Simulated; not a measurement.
Input deck for the program, then the block of the output on the nuclei.

The cell is a computed structure from the Materials Project (it need not be an observed phase), taken as it stands.

```yaml
crystal:
  lattice:
    - [13.050215, 0.0, 0.0]
    - [0.0, 3.964236, 0.0]
    - [0.0, 0.0, 14.310917]
  atoms:
    - { symbol: Sb, position: [0.893586, 0.25, 0.737052] }
    - { symbol: Sb, position: [0.393586, 0.25, 0.762948] }
    - { symbol: Sb, position: [0.106414, 0.75, 0.262948] }
    - { symbol: Sb, position: [0.606414, 0.75, 0.237052] }
    - { symbol: Sb, position: [0.654277, 0.25, 0.614846] }
    - { symbol: Sb, position: [0.345723, 0.75, 0.385154] }
    - { symbol: Sb, position: [0.845723, 0.75, 0.114846] }
    - { symbol: Sb, position: [0.154277, 0.25, 0.885154] }
    - { symbol: Se, position: [0.214398, 0.25, 0.432159] }
    - { symbol: Se, position: [0.205312, 0.25, 0.707867] }
    - { symbol: Se, position: [0.794688, 0.75, 0.292133] }
    - { symbol: Se, position: [0.785602, 0.75, 0.567841] }
    - { symbol: Se, position: [0.705312, 0.25, 0.792133] }
    - { symbol: Se, position: [0.294688, 0.75, 0.207867] }
    - { symbol: Se, position: [0.040169, 0.25, 0.147198] }
    - { symbol: Se, position: [0.285602, 0.75, 0.932159] }
    - { symbol: Se, position: [0.540169, 0.25, 0.352802] }
    - { symbol: Se, position: [0.714398, 0.25, 0.067841] }
    - { symbol: Se, position: [0.459831, 0.75, 0.647198] }
    - { symbol: Se, position: [0.959831, 0.75, 0.852802] }
kpoints:
  mp_grid: { grid: [3, 7, 2] }
scf:
  occupations: { method: fermi_dirac, width: 0.02 }
hamiltonian:
  xc: r2scan
  pseudopotentials: { kind: paw }
output:
  forces: true
  stress: true
  populations: true
  efg: { quadrupole_moments_barn: { Sb: -0.543 }, contact_densities: true }
```

```sh
dft run input.yaml --threads 2 --pin off --max-ram 5120MiB --backend cpu --events-out ev --progress --plain --runs-dir out
```

Of the output, the block on the nuclei alone is shown; the set-up, the SCF iterations, energies, forces and stress are cut. One atom of each set with nearly equal values is shown.

```
--- PAW observables at the nuclei: V_zz in 10²¹ V/m², potentials from the cell's mean, atoms counted from 1 ---
  atom   1  Sb V_zz =   -21.426633   η = 0.0618   by run symmetry: allowed   C_q = +281.3249 MHz
            electrostatic potential = -8402.890588 V   contact ρ = 1349312.881737 e/Å³
  atom   5  Sb V_zz =   -18.287968   η = 0.1411   by run symmetry: allowed   C_q = +240.1152 MHz
            electrostatic potential = -8402.991747 V   contact ρ = 1349314.411301 e/Å³
  atom   9  Se V_zz =   -30.051572   η = 0.3641   by run symmetry: allowed
            electrostatic potential = -4707.463582 V   contact ρ = 262668.273866 e/Å³
  atom  10  Se V_zz =   -44.237263   η = 0.1614   by run symmetry: allowed
            electrostatic potential = -4707.590574 V   contact ρ = 262668.838793 e/Å³
  atom  15  Se V_zz =   -31.233610   η = 0.2169   by run symmetry: allowed
            electrostatic potential = -4707.256743 V   contact ρ = 262668.640530 e/Å³
```

Hardware: 2 threads of Arm Neoverse V2 (aarch64; 28 cores open to the job, memory cap 5.0 GiB, no GPU), a shared host with a load of 0.9 a core. Wall time 4.1 min, CPU time 8 min, peak memory 4.2 GiB.

The largest force is 0.4 eV/Å, so the atoms aren't at the calculated equilibrium and relaxing them would move these values. Without spin–orbit coupling (the program notes it for Sb) the gradients can shift by some per cent, and by up to a factor of two, as the program warns. With these PAW files V_zz is typically within 2 to 3 % of all-electron values, but misses above 10 % occur on Sb.
